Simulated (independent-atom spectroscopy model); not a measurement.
## Angle-resolved photoemission from 1.1 nm BaTiO₃ on MgO

Model calculation of the angle-resolved photoelectron peak ratio of a uniform film on a substrate, with effective attenuation lengths from TPP-2M inelastic mean free paths (nominal band gaps) corrected for elastic scattering by the single-scattering albedo, Dirac-Hartree-Slater cross sections, magic-angle geometry in the dipole approximation. Angles are from the surface normal. Film BaTiO₃ (5.33 g/cm³) on MgO (3.58 g/cm³), photon energy 1253.6 eV, peaks Ba 3d5/2 (film) and Mg 2s (substrate).

Attenuation lengths: 0.910 nm for the film peak in the film, 1.89 nm for the substrate peak in the film and 2.41 nm in the substrate.

The ratio is R = R∞·[1 − exp(−d/(L_f cos θ))]/exp(−d/(L_s cos θ)), with L_f and L_s the first two lengths and R∞ = 4.481 the ratio of the bulk signals, which holds the third.

```tsv
emission angle (°)	film/substrate ratio
0	5.63
10	5.72
20	6.03
30	6.61
40	7.61
45	8.37
50	9.40
55	10.9
```
